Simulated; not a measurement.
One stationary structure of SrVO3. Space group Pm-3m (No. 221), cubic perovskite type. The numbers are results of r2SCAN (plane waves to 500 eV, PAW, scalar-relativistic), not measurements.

Space group Pm-3m (No. 221); a = 3.841 Å, b = 3.841 Å, c = 3.841 Å, α = 90.00°, β = 90.00°, γ = 90.00°

```tsv
atom	site	symmetry	x	y	z
Sr	1a	m-3m	0.0000	0.0000	0.0000
V	1b	m-3m	0.5000	0.5000	0.5000
O	3c	4/mm.m	0.0000	0.5000	0.5000
```

```json
{
 "volume_per_atom": "11.33 Å³",
 "density": "5.47 g/cm³",
 "band_gap": "no gap: a half-metal at this level (one spin channel is gapped at the Fermi level)",
 "Density of states at the Fermi level": "about 0.23 states/eV/atom (0.05 eV Fermi–Dirac broadening, 12×12×12 k-mesh)",
 "magnetic_moment": "net 0.20 μB/atom, ferromagnetic",
 "shortest_distances": "O–V 1.92 Å; O–Sr 2.72 Å; O–O 2.72 Å; Sr–V 3.33 Å",
 "k-mesh": "12×12×12"
}
```

Spin state reached: ferromagnetic (net 0.20 μB/atom), from parallel starting moments; other spin orders were not run from this start. No Hubbard U is applied.

The run could not lose the symmetry of its start.
